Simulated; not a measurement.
MoW:
```
CELL_PARAMETERS angstrom
      3.14198     0.00000     0.00000
      0.00000     3.14198     0.00000
      0.00000     0.00000     3.14198
ATOMIC_POSITIONS crystal
  Mo 0.00000 0.00000 0.00000
  W  0.50000 0.50000 0.50000
```

This is the PBEsol-relaxed structure.

All from DFT-PBEsol with PAW potentials, unless another level is named. Estimate the density of states at the Fermi level.

0.50 states/eV per atom (mean over ±0.08 eV).

Next, the formation energy from the elements (no fitted shifts)?

-0.013 eV/atom.

Next, the gap with spin–orbit coupling?

none (metallic).

Space group Pm-3m (CsCl type). The start of the workflow was typed in or built on a structure type; neither database checked (COD, Materials Project) lists it. Whether it is the stable phase at ambient conditions was not checked. The cell was relaxed with PBEsol under the symmetry of its start; of distortions, only those at the zone centre were tested. No spin polarisation was allowed. The references are the lowest solids computed at this level, not always the standard phases. Scalar-relativistic: spin–orbit coupling is off unless named, which matters more the heavier the elements.

Potentials: the earlier of the program's two PAW sets. The files were generated under PBE; for other functionals the program regenerates the frozen cores, and for LDA and PBEsol the local potential too.
